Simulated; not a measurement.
## NiF3: rattling a relaxed structure

It was reached by relaxing an invented guess, and it needn't be the stable form of this composition.

The calculation used an electronic-structure code, DFT PBE, scalar-relativistic, plane waves, PAW. Cutoff 420 eV; k points 8×8×8 on the computed 8-atom cell (Γ-centred); Gaussian smearing, width 0.10 eV; collinear spin from starting moments 0.8 0.8 0.0 0.0 0.0 0.0 0.0 0.0 μB.

The cell below (8 atoms, space group I4/mcm (No. 140)) is relaxed within its symmetry.

```
Ni F
1.0
    -2.57137    2.57137    3.76051
     2.57137   -2.57137    3.76051
     2.57137    2.57137   -3.76051
Ni F
2 6
Direct
  0.00000 0.00000 0.00000
  0.50000 0.50000 0.00000
  0.68301 0.18301 0.86602
  0.18301 0.31699 0.50000
  0.31699 0.81699 0.13398
  0.81699 0.68301 0.50000
  0.25000 0.25000 0.00000
  0.75000 0.75000 0.00000
```

For the test it was strained at random (σ = 1.5 % a component), the atoms were moved at random (σ = 0.15 Å), and all was relaxed again on a coarse 6×6×6 mesh (in the run’s order of axes) with 0.20 eV smearing, with no symmetry imposed.

No Hubbard U is applied to the open shell of Ni. The magnetic state reached may not be the lowest.

Q: What happens?

A: It doesn't return. The energy falls by 47 meV/atom on that mesh, the volume changes by -8.2 %, and the end has space group R-3c (No. 167) at a loose tolerance. Relaxed again on a 12×12×12 mesh with 0.02 eV smearing, the new structure lies 47 meV/atom below the first (mesh in the axes of the run's cell; the cell below is made exact in the group named). Space group R-3 (No. 148), trigonal, a = 4.919 Å, c = 13.052 Å. Around Ni on its first site lie 6 F at 1.85 Å; around Ni on its second site lie 6 F at 1.93 Å; F has 2 Ni at 1.85–1.93 Å.

```xyz
8
Lattice="2.4596 1.4200 4.3508 -2.4596 1.4200 4.3508 0.0000 -2.8401 4.3508" Properties=species:S:1:pos:R:3 pbc="T T T"
Ni    0.0000    0.0000    0.0000
Ni    0.0000    0.0000    6.5261
F     0.9555   -1.2651    7.6352
F    -0.6178   -1.4601    5.4171
F    -0.9555    1.2651    5.4171
F     0.6178    1.4601    7.6352
F    -1.5734   -0.1950    7.6352
F     1.5734    0.1950    5.4171
```

Wall time of the runs with 8 atoms in the input, where recorded: PBE single point, 11 s on 4 threads; PBE cell relaxation (3 runs), 4.3 to 11 min each on 1 to 4 threads. They ran on Intel Xeon at 2.7 GHz. Launch command of the longest: `dft run input.yaml --threads 4 --pin off --max-ram 10240MiB --backend cpu --events-out ev --progress --plain --runs-dir out`. This isn't a like-for-like benchmark. The hosts were shared with other jobs. The program was a development build.
